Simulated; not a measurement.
**A decomposition energy, worked out: TaF3**

Method: DFT PBE, scalar-relativistic, plane waves, PAW. Settings: cutoff 420 eV, Γ-centred meshes spaced at most about 0.3 Å⁻¹, and about 0.25 Å⁻¹ or finer for metals (2π included), Gaussian smearing. No spin polarisation.

Energies over the elements count from the elements' standard structures at the same level (F₂ as a molecule), with no fitted energy shifts.

All energies are static (0 K, no zero-point motion). Weakly bound directions are ill-defined at this level, which has no dispersion term (TaF5 C2/m). These runs have no spin–orbit coupling, which can matter for Ta.

A trial sheet of TaF3 (reached from: TiO3 type; relaxed: layer group pmmm (No. 37), a = 2.664 Å, b = 4.139 Å, γ = 90.0°, thickness 3.26 Å between the outermost nuclei) has a formation energy of -2.550 eV/atom. At its composition the lowest mixture among the elements and 2 reference phases computed alike (others may be missing) consists of these:

| phase | source | ΔE_f (eV/atom) |
| --- | --- | --- |
| Ta (solid) | element | -0.001 |
| TaF5 (C2/m) | Materials Project | -3.235 |

The lowest database cell of Ta (-0.001) lies slightly below the reference, hence the non-zero entry.

Q: Write the balanced decomposition and find its energy per atom, per formula unit and per mole of formula units.

A: Balancing Ta and F gives 5 TaF3 → 2 Ta + 3 TaF5. The left side holds 20 atoms, and the products take 2/20 (Ta) and 18/20 (TaF5) of them. The mixture therefore lies at 2/20 × (-0.001) + 18/20 × (-3.235) = -2.912 eV/atom. The reaction energy is -2.912 − (-2.550) = -0.362 eV/atom. Times 4 atoms that is -1.448 eV per TaF3, and times 96.485 it is -140 kJ per mole of TaF3. Decomposition is downhill, so the trial structure is unstable against this mixture. The rivals are bulk phases, so the margin includes the cost of making a free sheet.
